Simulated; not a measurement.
KNbO₃:
```xyz
5
Lattice="3.9695 0.0000 0.0000 0.0000 3.9695 0.0000 0.0000 0.0000 4.0665" Properties=species:S:1:pos:R:3 pbc="T T T"
Nb     1.9847     1.9847     1.8238
K      0.0000     0.0000     3.7966
O      1.9847     1.9847     3.6835
O      1.9847     0.0000     1.6633
O      0.0000     1.9847     1.6633
```

Relaxed with PBEsol. Independent-particle spectrum: no excitons, no local fields, no scissors shift; 0.1 eV broadening; ε₁ of the summed bands alone.

Q: Tabulate the dielectric function from PBEsol (plane waves, PAW).

A: 

```tsv
E (eV)	ε₁ xx	ε₂ xx	ε₁ zz	ε₂ zz
0.0	6.10	0.00	5.45	0.00
0.3	6.12	0.00	5.46	0.00
0.6	6.19	0.00	5.49	0.00
0.9	6.30	0.00	5.56	0.00
1.2	6.47	0.00	5.65	0.00
1.5	6.73	0.00	5.78	0.00
1.8	7.12	0.00	5.95	0.00
2.1	7.79	0.00	6.18	0.00
2.4	9.74	0.70	6.51	0.00
2.7	8.48	2.71	6.98	0.00
3.0	8.90	2.59	7.77	0.01
3.3	10.22	4.61	9.27	0.66
3.6	7.88	7.19	10.18	2.34
3.9	6.22	7.28	10.36	5.85
4.2	5.23	7.25	8.06	7.20
4.5	4.59	7.61	6.54	7.86
4.8	3.23	8.12	4.80	8.12
5.1	1.69	9.26	3.59	8.54
5.4	-3.70	6.12	-0.74	9.78
5.7	-1.85	2.71	-1.71	3.82
6.0	-0.52	1.15	-0.30	1.86
6.3	1.12	0.64	1.59	0.97
6.6	2.48	1.34	3.86	1.08
6.9	2.63	1.65	3.44	3.85
7.2	3.04	2.01	3.19	3.36
7.5	3.31	2.33	3.44	3.58
7.8	3.67	2.99	3.46	4.64
8.1	3.46	4.18	2.29	6.01
8.4	1.61	4.65	0.47	4.49
8.7	1.65	3.48	0.81	3.55
9.0	1.65	3.75	1.36	3.62
9.3	1.36	3.66	0.99	3.86
9.6	1.12	3.82	0.67	3.52
9.9	0.56	3.52	0.69	3.51
10.2	0.27	3.33	0.42	3.67
10.5	0.07	2.71	-0.49	2.95
10.8	0.16	2.52	-0.11	2.43
11.1	0.25	2.21	-0.07	2.24
11.4	0.36	1.85	0.21	1.64
11.7	0.71	1.86	0.68	1.84
12.0	0.86	2.00	0.49	2.13
```

Q: From ε at 3.0 eV (xx: 8.90 + 2.59i), find n, k, the normal reflectivity and the absorption coefficient.

A: n = 3.01, k = 0.430, R = 26 %, α = 2kE/ħc = 130000 cm⁻¹.

With all bands, ε∞ without local fields is 6.27 (xx = yy), 5.60 (zz). DFPT, with local fields, gives 6.12 (xx = yy), 5.05 (zz).

Space group P4mm. This is a known high-temperature phase of the composition, computed here at zero pressure and temperature. The PBEsol relaxation kept the symmetry of its start; whether a distortion lowers the energy is not shown. The run is not spin-polarised. Spin–orbit coupling is left out wherever it is not named.

Potentials: the later of the program's two PAW sets.
